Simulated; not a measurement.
## Formation energy of PaZn₂ (MoPt2-type structure)

Method: PBE, scalar-relativistic; collinear spin; PAW, 420 eV, 14×14×14 k-mesh, Gaussian smearing of 0.05 eV; PAW files: the program's generated set soft_2.

The start was a prototype's sites filled with these elements, not a measured cell.

It takes space group Immm (No. 71, orthorhombic). Conventional cell: a = 2.975 Å, b = 4.599 Å, c = 8.883 Å, α = 90.00°, β = 90.00°, γ = 90.00°. Around Pa (site symmetry mmm) lie 2 Pa at 2.98 Å and 10 Zn at 3.02 to 3.09 Å. Zn (site symmetry mm2) has 7 Zn at 2.85 to 3.17 Å and 5 Pa at 3.02 to 3.09 Å as nearest neighbours. (Neighbours are counted to 15 % beyond the shortest distance.)

The elements were computed in their standard states with the same datasets, cutoff and functional (metals past bismuth relaxed, though not below 94.5 % of their measured volumes, the rest of the way estimated from pressure and bulk modulus). The compound's run is ferromagnetic, with site spin moments Pa 0.91 μB. Total energies depend on the potentials used, so only differences within one code and one set of settings carry meaning.

Energy of the relaxed cell (3 atoms, smearing extrapolated to zero): -20285.365 eV. Elements, in eV/atom: Pa -13647.811, Zn -3319.033.

Problem. What is the formation energy?

Solution. [-20285.365 − (1 × -13647.811 + 2 × -3319.033)] / 3 = 0.17 eV/atom, or 16 kJ per mole of atoms.

The value is for 0 K, without zero-point energy. A positive value means that this structure is unstable even against the elements at this level.

These numbers lack spin–orbit coupling. The run wasn't fully tested for a lower electronic state. Site moments are of spin, integrated over atomic spheres. The moments were started parallel, and the real magnetic order may be another.

Cost: the run behind this (3 atoms in its input, 2 SCF iterations) took 61 s on 2 threads (processor not recorded). The program was a development build.
